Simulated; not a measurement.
Bi2Se3 (R-3m), relaxed and computed with several functionals (plane waves, PAW).

| functional | a (Å) | c (Å) | V (Å³/atom) | gap (eV) | ΔH_f (eV/atom) | B₀ by P(V) fit (GPa) |
|---|---|---|---|---|---|---|
| PBE+D3(BJ) | 4.145 | 28.433 | 28.20 | 0.16 | -0.40 | 35.5 |
| LDA | [?] | [?] | [?] | [?] | [?] | [?] |
| r²SCAN+D4 | 4.149 | 29.471 | 29.29 | 0.68 | -0.44 | 25.6 |

Question: Complete the blanks.

Answer: 
- LDA, a (Å): 4.104
- LDA, c (Å): 27.937
- LDA, V (Å³/atom): 27.16
- LDA, gap (eV): none
- LDA, ΔH_f (eV/atom): -0.37
- LDA, B₀ by P(V) fit (GPa): 37.9

Weakly bound layers, chains or molecules computed without a dispersion correction, so cells and soft constants are ill determined: Bi2Se3, R-3m (Bi on 6c, Se on 3a, Se on 6c) with LDA. All cells were relaxed under the symmetry of their starts (and spin orders); stability against distortions was not tested throughout. Spin–orbit coupling is left out wherever it is not named.

Potentials: the earlier of the program's two PAW sets. The files were generated under PBE; for other functionals the program regenerates the frozen cores, and for LDA and PBEsol the local potential too.

The program is a plane-wave DFT code.

Formation energies count from the lowest solids of the elements computed at the same level, not from gases.
